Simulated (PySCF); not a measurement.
A molecule has these computed properties:

| Property | Value |
|---|---|
| highest occupied level (M06-2X/def2-TZVPD, PySCF; gas phase, geometry PBE0-D3(BJ)/def2-TZVP) | -12.21 eV |
| dipole moment (M06-2X/def2-TZVPD, PySCF; gas phase, geometry PBE0-D3(BJ)/def2-TZVP) | 0.00 D |
| highest occupied level (r2SCAN/def2-TZVPD, PySCF; gas phase, geometry PBE0-D3(BJ)/def2-TZVP) | -8.65 eV |
| orbital gap (r2SCAN/def2-TZVPD, PySCF; gas phase, geometry PBE0-D3(BJ)/def2-TZVP) | 5.50 eV |
| orbital gap (M06-2X/def2-TZVPD, PySCF; gas phase, geometry PBE0-D3(BJ)/def2-TZVP) | 10.46 eV |
| mean static polarisability (r2SCAN/def2-TZVPD, PySCF; gas phase, geometry PBE0-D3(BJ)/def2-TZVP) | 27.4 bohr³ |
| dipole moment (r2SCAN/def2-TZVPD, PySCF; gas phase, geometry PBE0-D3(BJ)/def2-TZVP) | 0.00 D |
| mean static polarisability (M06-2X/def2-TZVPD, PySCF; gas phase, geometry PBE0-D3(BJ)/def2-TZVP) | 24.1 bohr³ |

Which substance is it?
(A) CH3Cd (SMILES [CH3][Cd], multiplicity 2)
(B) CdI (SMILES [Cd][I], multiplicity 2)
(C) F3Se+ (SMILES F[Se+](F)F)
(D) CdF2 (SMILES [F][Cd][F])

D, CdF2 (SMILES [F][Cd][F]). The others differ: CH3Cd (SMILES [CH3][Cd], multiplicity 2) has dipole moment 0.09 D (M06-2X/def2-TZVPD, PySCF; gas phase, geometry B3LYP-D3(BJ)/def2-TZVP) and mean static polarisability 67.9 bohr³ (M06-2X/def2-TZVPD, PySCF; gas phase, geometry B3LYP-D3(BJ)/def2-TZVP); F3Se+ (SMILES F[Se+](F)F) has highest occupied level -17.76 eV (r2SCAN/def2-TZVPD, PySCF; gas phase, geometry TPSSh-D3(BJ)/def2-SVP) and orbital gap 7.20 eV (r2SCAN/def2-TZVPD, PySCF; gas phase, geometry TPSSh-D3(BJ)/def2-SVP); CdI (SMILES [Cd][I], multiplicity 2) has dipole moment 3.38 D (M06-2X/def2-TZVPD, PySCF; gas phase, geometry B3LYP-D3(BJ)/def2-TZVP) and mean static polarisability 84.9 bohr³ (M06-2X/def2-TZVPD, PySCF; gas phase, geometry B3LYP-D3(BJ)/def2-TZVP).
